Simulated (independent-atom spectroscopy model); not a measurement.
Calculated core-loss signals from Born partial cross sections, each subshell integrated from its own tabulated edge; fine structure, white lines and giant resonances are missing. The tabulated P 2p energy lies about 5 eV above that of elemental phosphorus, near the values of phosphates. Listed are K, p, d and f edges from 35 to 3200 eV; where a pair is split by more than 0.35 of the window only the lower edge is given, and overlap of windows is ignored. Conditions: 80 keV beam, collection semi-angle 50 mrad, window 50 eV.

**Question.** Which composition gives this spectrum?

| edge (eV) | relative intensity |
| --- | --- |
| 55 | 28.2 |
| 135 | 100.0 |
| 2146 | 0.081 |

In this model the signal per atom, relative to the largest, is 1.00 for the peak at 55, 0.709 for the peak at 135.

A. Li₃P
B. LiP₅
C. LiP
D. Li₂P₃

**Answer.** B. Assignments: 55 Li K, 135 P L2,3, 2146 P K. Intensity over signal per atom gives Li 28.2/1.00 ≈ 28, P 100.0/0.709 ≈ 140, in the ratio 1 : 5.
